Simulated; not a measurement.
V2OSe2:
```
V2OSe2
1.0
    3.89367     0.00000     0.00000
    0.00000     3.89367     0.00000
    0.00000     0.00000    33.00000
O V Se
1 2 2
Direct
  0.00000   0.00000   0.50000
  0.50000   0.00000   0.50000
  0.00000   0.50000   0.50000
  0.50000   0.50000   0.55229
  0.50000   0.50000   0.44771
```
The run is spin-polarised.
Free-standing layer in the xy plane with vacuum along z and no interaction between images.

Relaxed with PBE.

Task: All from PBE (plane waves, PAW), unless another level is named. Give the net moment.

Result: 0.00 μB per atom.

Task: Give the magnetic order.

Result: antiferromagnetic.

Space group P4/mmm (V2Se2O-type). The layer was typed in or built on a layer type; whether it exists free-standing was not checked. The PBE relaxation kept the symmetry of its start, as lowered by the spin order; whether a distortion lowers the energy is not shown. The final state is antiferromagnetic, chosen from 5 collinear starts compared on coarse meshes (ties went to the first, and starts can fall back to one state), not a proven ground state. No Hubbard U is applied.

Potentials: the later of the program's two PAW sets.
